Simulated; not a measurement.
Data sheet: SiGe (DFT)

SiGe:
```
CELL_PARAMETERS angstrom
      3.55641     0.00000     0.00000
     -1.77821     3.07994     0.00000
      0.00000     0.00000     3.22978
ATOMIC_POSITIONS crystal
  Ge 0.00000 0.00000 0.00000
  Si 0.66667 0.33333 0.50000
```

Space group P-6m2 (No. 187); conventional cell a = 3.556 Å, b = 3.556 Å, c = 3.230 Å, α = 90.00°, β = 90.00°, γ = 120.00°.

Method: the unnamed program at the PBEsol level (PAW). Geometry: relaxed at this level of theory. Other levels are named where they apply.

**Cell and energy**

- Volume per atom: 17.69 Å³
- Density: 4.73 g/cm³
- Formation energy from the elements (no fitted shifts): 0.35 eV/atom

**Electronic structure**

- Electronic character = metallic (no gap)
- Density of states at the Fermi level = 0.43 states/eV per atom (mean over ±0.08 eV)
- Gap with spin–orbit coupling = none (metallic)

**Mechanics**

Bulk modulus (Birch–Murnaghan fit): 72.8 GPa
Pressure derivative B′: 5.6
Elastic constants (relaxed ions, GPa): C11 = 108, C12 = 34.5, C13 = 86.7, C33 = 126, C44 = 36.5
Mechanical stability: stable (all eigenvalues of C positive)
Hill bulk and shear moduli: 72.7 and 24.4 GPa
Young's modulus: 65.8 GPa
Poisson's ratio: 0.35
Debye temperature from the elastic constants: 292 K

**Phonons**

Highest zone-centre frequency: 236 cm⁻¹
Zone-centre stability: no imaginary mode at Γ

The cell is a constructed one: a structure type filled with these elements; neither database checked (COD, Materials Project) lists it. Whether it is the stable phase at ambient conditions was not checked. The PBEsol relaxation kept the symmetry of its start. As this level gives no gap, shear constants depend on the k-mesh and smearing (Fermi–Dirac, 0.1 eV here). As this level gives no gap, phonon frequencies hold no LO–TO term and depend on the k-mesh and smearing (Fermi–Dirac, 0.1 eV here). The references are the lowest solids computed at this level, not always the standard phases. Scalar-relativistic: spin–orbit coupling is off unless named, which matters more the heavier the elements.

Potentials: the earlier of the program's two PAW sets. The files were generated under PBE; for other functionals the program regenerates the frozen cores, and for LDA and PBEsol the local potential too.
